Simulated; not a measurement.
GeCCl3F3, a known structure type with other elements, at an estimated volume

```
CELL_PARAMETERS angstrom
5.81771 4.68804 0.00000
5.81771 -4.68804 0.00000
0.29528 0.00000 -6.21539
ATOMIC_POSITIONS crystal
C 0.35420 0.35420 0.24080
C 0.64580 0.64580 0.75920
Cl 0.30050 0.94880 0.19383
Cl 0.05120 0.69950 0.80617
Cl 0.69950 0.05120 0.80617
Cl 0.94880 0.30050 0.19383
F 0.37036 0.37036 0.02650
F 0.62964 0.62964 0.97350
Cl 0.17275 0.17275 0.63890
Cl 0.82725 0.82725 0.36110
Ge 0.19175 0.19175 0.31805
Ge 0.80825 0.80825 0.68195
F 0.52016 0.29056 0.31570
F 0.70944 0.47984 0.68430
F 0.47984 0.70944 0.68430
F 0.29056 0.52016 0.31570
```

Method: PBEsol, no spin polarisation; PAW, plane waves to 420 eV, 4×4×4 Γ-centred mesh, fermi-dirac occupations (width 0.1 eV), atoms fixed.

(1) Is the cell too large or too small?

(2) What is the formation energy?

(3) Which atom feels the largest force, and which way?

(4) Which orbitals make up the band edges?

(5) Is there a gap, and of what kind?

Origin: a known structure type with other elements, at an estimated volume, so it need not be a known compound. Caveats: atoms or cell far from equilibrium.

Results:

(1) The pressure is 8.2 GPa (compression positive), so with the atoms held at these fractions the cell would first expand; the forces are large, so a full relaxation may end otherwise. The principal stresses 5.5, 9.4, 9.7 GPa differ, so its shape would change too.

(2) -1.21 eV an atom against the elements' usual phases (free molecules for gases, crystals otherwise, with no correction for O₂ or N₂), so it is bound against them; other compounds may still compete. Relaxing would lower it.

(3) The largest is on Cl3 (and as large on other atoms): 3.01 eV/Å, components (-1.27, 2.48, 1.15). It makes 179° with the line to a nearest neighbour, Ge11 at 2.00 Å, pointing away from it.

(4) Within 0.7 eV of the edges, the states project mainly on Cl p (75 %) and F p (12 %) below the gap and on Cl p (36 %) and Ge s (35 %) above it.

(5) The gap is 5.70 eV, indirect (the least direct gap found is 5.75 eV).

Timing: the run behind this (16 atoms in its input) took 3.2 min of wall time on one thread (processor not recorded). The program was a development build.
